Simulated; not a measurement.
SrHg2, DFT, PBEsol, PAW with the program's default frozen-core files, scalar-relativistic, run on 4 threads of Intel(R) Xeon(R) 6975P-C (Granite Rapids) on a shared host.

Structure from Materials Project entry mp-11472 (possibly hypothetical).

Command: `dft run input.yaml --threads 4 --pin off --max-ram 6144MiB --backend cpu --events-out ev --progress --plain --runs-dir out`

```yaml
crystal:
  lattice:
    - [5.0153195696, 0.0, 0.0]
    - [-2.5076597848, 4.3433941554, 0.0]
    - [0.0, 0.0, 4.01641337]
  atoms:
    - { symbol: Sr, position: [0.0, 0.0, 0.0] }
    - { symbol: Hg, position: [0.6666666667, 0.3333333333, 0.5] }
    - { symbol: Hg, position: [0.3333333333, 0.6666666667, 0.5] }
kpoints:
  mp_grid: { grid: [5, 5, 6] }
scf:
  occupations: { method: fermi_dirac, width: 0.05 }
hamiltonian:
  xc: pbesol
  pseudopotentials: { kind: paw }
output:
  forces: true
neb:
  images: 5
  f_tol: 0.05
  max_iterations: 40
  relax_end_points: true
  final_atoms:
    - { symbol: Sr, position: [0.0, 0.0, 0.0] }
    - { symbol: Hg, position: [0.6666666667, 0.3333333333, 0.5] }
    - { symbol: Hg, position: [0.3333333333, 0.6666666667, 1.5] }
```

(1) How large is the problem that the program sets up?

(2) Estimate the wall time and the peak memory.

Results:

(1) 76 irreducible k-points, 1687 plane waves at Γ, 30 bands.

(2) 90 s of wall time for 379 SCF iterations, with a peak of 1.5 GiB. Times on shared machines scatter by tens of per cent.
